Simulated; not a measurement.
Formation energy of CrB-type AcRu

The computed numbers are results of PBE, scalar-relativistic (no spin polarisation) in a plane-wave PAW code at 600 eV, Γ-centred 8×8×8 mesh, 0.05 eV Gaussian smearing. The datasets are the program's generated set soft_2.

This is a trial structure made by placing the elements on a prototype's sites, so it needn't be the stable form.

Symmetry: Cmcm, No. 63, orthorhombic system. The conventional cell has a = 4.682 Å, b = 11.044 Å, c = 4.454 Å, α = 90.00°, β = 90.00°, γ = 90.00°. Around Ac (site symmetry m2m) lie 7 Ru at 3.12 to 3.46 Å. Around Ru (site symmetry m2m) lie 2 Ru at 2.42 Å. (Neighbours are counted to 15 % beyond the shortest distance.)

The elements were computed in their standard states with the same datasets, cutoff and functional (metals past bismuth relaxed, though not below 94.5 % of their measured volumes, the rest of the way estimated from pressure and bulk modulus). Total energies depend on the potentials used, so only differences within one code and one set of settings carry meaning.

Energy of the relaxed cell (4 atoms, smearing extrapolated to zero): -43826.759 eV. Elements, in eV/atom: Ac -16034.583, Ru -5878.690.

Question: What is the formation energy?

Answer: [-43826.759 − (2 × -16034.583 + 2 × -5878.690)] / 4 = -0.05 eV/atom, or -5 kJ per mole of atoms.

The value is for 0 K, without zero-point energy. A negative value shows stability against the elements alone, not against other compounds or structures.

Scalar-relativistic only: spin–orbit splittings of the heavy atoms' levels are missing.

A run of the PBE single point behind this (4 atoms in its input) needed 3.8 min on 2 threads (processor not recorded). The program was a development build.
